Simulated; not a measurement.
**Is this W4N stable against decomposition?**

The calculation used DFT PBE, scalar-relativistic, plane waves, PAW. Settings: cutoff 420 eV, Γ-centred meshes spaced at most about 0.3 Å⁻¹, and about 0.25 Å⁻¹ or finer for metals (2π included), Gaussian smearing. No spin polarisation.

The zero of energy is the elements' standard structures at the same level (N₂ as a molecule); no fitted shifts are applied.

Temperature and zero-point effects are left out. Spin–orbit coupling, which can matter for W, is left out. A magnetic state wasn't ruled out in cells without spin, among them W4N Pm-3m.

The competitors are the elements and 4 reference phases of this chemical system (from databases or known types: W2N3, W3N4, WN, WN2), relaxed at the same level; other known phases may be missing.

The candidate was reached from: Co4N type (Pm-3m).

```yaml
crystal:
  lattice:
    - [4.13407, 0.00000, 0.00000]
    - [0.00000, 4.13407, 0.00000]
    - [0.00000, 0.00000, 4.13407]
  atoms:
    - { symbol: W, position: [0.50000, 0.00000, 0.00000] }
    - { symbol: W, position: [0.00000, 0.50000, 0.00000] }
    - { symbol: W, position: [0.00000, 0.00000, 0.50000] }
    - { symbol: W, position: [0.50000, 0.50000, 0.50000] }
    - { symbol: N, position: [0.00000, 0.00000, 0.00000] }
```

Problem. Into what would it decompose?

Solution. Its formation energy is 0.136 eV/atom. The lowest competing mixture at this composition is this:

```json
{"phase": "W", "space group": "-", "source": "element", "share of atoms": "0.6667", "ΔE_f (eV/atom)": "0.000"}
{"phase": "W2N3", "space group": "Cm (No. 8)", "source": "Materials Project", "share of atoms": "0.3333", "ΔE_f (eV/atom)": "-0.440"}
```

The mixture lies at -0.147 eV/atom, and the candidate lies 0.28 eV/atom above it. The candidate matches no cell in the subsets of the Crystallography Open Database and the Materials Project at hand. A phase this far over the hull is unlikely to be made.
